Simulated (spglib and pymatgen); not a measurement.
## GdS in Fm-3m

Space group Fm-3m (No. 225); a = 5.591 Å, b = 5.591 Å, c = 5.591 Å, α = 90.00°, β = 90.00°, γ = 90.00°

```csv
atom,site,symmetry,x,y,z
Gd,4a,m-3m,0.0000,0.0000,0.0000
S,4b,m-3m,0.5000,0.5000,0.5000
```

Question: Decompose the zone-centre vibrations into irreducible representations and say which are IR or Raman active.

Answer: Point group m-3m, 2 atoms in the primitive cell, 6 modes. Γ = 2T1u. Acoustic: T1u. IR active: T1u. Raman active: none. Silent: none. (Labels as in phonopy's character tables, standard setting.)

Coordinates from mp-510402 of the Materials Project (computed, not measured). (spglib and pymatgen; tolerance 0.01 Å.)
